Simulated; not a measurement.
Crystals of one structure type (hcp (Mg type)), relaxed and computed with plane-wave PAW LDA.

| crystal | a (Å) | V (Å³/atom) | spin order and moments (μB) |
|---|---|---|---|
| Be | 2.226 | 7.54 | not spin-polarised |
| Mg | 3.147 | 21.60 | not spin-polarised |
| Co | 2.428 | 10.00 | ferromagnetic; net 1.51 per atom; largest site about 1.6 |
| Y | 3.543 | 29.93 | not spin-polarised |
| Tc | [?] | [?] | not spin-polarised |
| Lu | 3.382 | 25.95 | not spin-polarised |
| Hf | 3.121 | 20.83 | not spin-polarised |
| Tl | 3.389 | 27.25 | not spin-polarised |

Q: Fill in the missing entries.

A: 
- Tc, a (Å): 2.710
- Tc, V (Å³/atom): 13.77

Spin orders computed, not proven ground states: Co, hcp (Mg type) ferromagnetic. All cells were relaxed under the symmetry of their starts (and spin orders); stability against distortions was not tested throughout. Rows with no word on spin ran without spin polarisation. Scalar-relativistic: spin–orbit coupling is off unless named, which matters more the heavier the elements.

Potentials: the earlier of the program's two PAW sets. The files were generated under PBE; for other functionals the program regenerates the frozen cores, and for LDA and PBEsol the local potential too.
